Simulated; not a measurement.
## Mg2CdS3: balancing the decomposition

Theory: DFT PBE, scalar-relativistic, plane waves, PAW. All cells share a 420 eV cutoff and Γ-centred k meshes spaced at most about 0.3 Å⁻¹ (2π included). No spin polarisation.

Formation energies are uncorrected and refer to the elements' standard structures at the same level.

All energies are static (0 K, no zero-point motion). The reference form of S is held partly by dispersion forces, which this level lacks.

A trial structure of Mg2CdS3 (reached from: Mg and Cd ordered on rock salt sites; relaxed: space group I4/mmm (No. 139), a = 3.770 Å, c = 16.016 Å) has a formation energy of -1.115 eV/atom. At its composition the lowest mixture among the elements and 16 reference phases computed alike (others may be missing) consists of these:

| phase | source | ΔE_f (eV/atom) |
| --- | --- | --- |
| CdS (P6_3mc) | COD | -0.660 |
| MgS (Fm-3m) | textbook type | -1.444 |

Problem. Write the balanced decomposition and find its energy per atom, per formula unit and per mole of formula units.

Solution. Balancing Mg, Cd and S gives Mg2CdS3 → CdS + 2 MgS. The left side holds 6 atoms, and the products take 2/6 (CdS) and 4/6 (MgS) of them. The mixture therefore lies at 2/6 × (-0.660) + 4/6 × (-1.444) = -1.183 eV/atom. The reaction energy is -1.183 − (-1.115) = -0.068 eV/atom. Times 6 atoms that is -0.408 eV per Mg2CdS3, and times 96.485 it is -39 kJ per mole of Mg2CdS3. Decomposition is downhill, so the trial structure is unstable against this mixture.
